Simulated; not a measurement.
Here is the system:

SiO2:
```xyz
6
Lattice="3.7558 0.0000 0.0000 0.0000 3.7558 0.0000 0.0000 0.0000 3.7558" Properties=species:S:1:pos:R:3 pbc="T T T"
Si     1.8779     1.8779     1.8779
Si     0.0000     0.0000     0.0000
O      0.9389     0.9389     0.9389
O      0.9389     2.8168     2.8168
O      2.8168     2.8168     0.9389
O      2.8168     0.9389     2.8168
```

This is the LDA-relaxed structure.

All from plane-wave PAW LDA, unless another level is named.

Give the static dielectric constant ε0 (ions relaxed, cell fixed).

9.96.

What about the Born charges (a third of the trace)?

Si +3.87, O -1.93 e.

What about the electronic dielectric constant ε∞ (DFPT)?

3.33.

Space group Pn-3m. The workflow started from a Materials Project entry (that database holds measured and hypothetical structures alike); the Crystallography Open Database copy checked does not list it. It is not the phase usual at ambient conditions (space group No. 92, 152, 154). Symmetry was held in the LDA relaxation; phonons on a q-mesh show no instability.

Potentials: the earlier of the program's two PAW sets. The files were generated under PBE; for other functionals the program regenerates the frozen cores, and for LDA and PBEsol the local potential too.
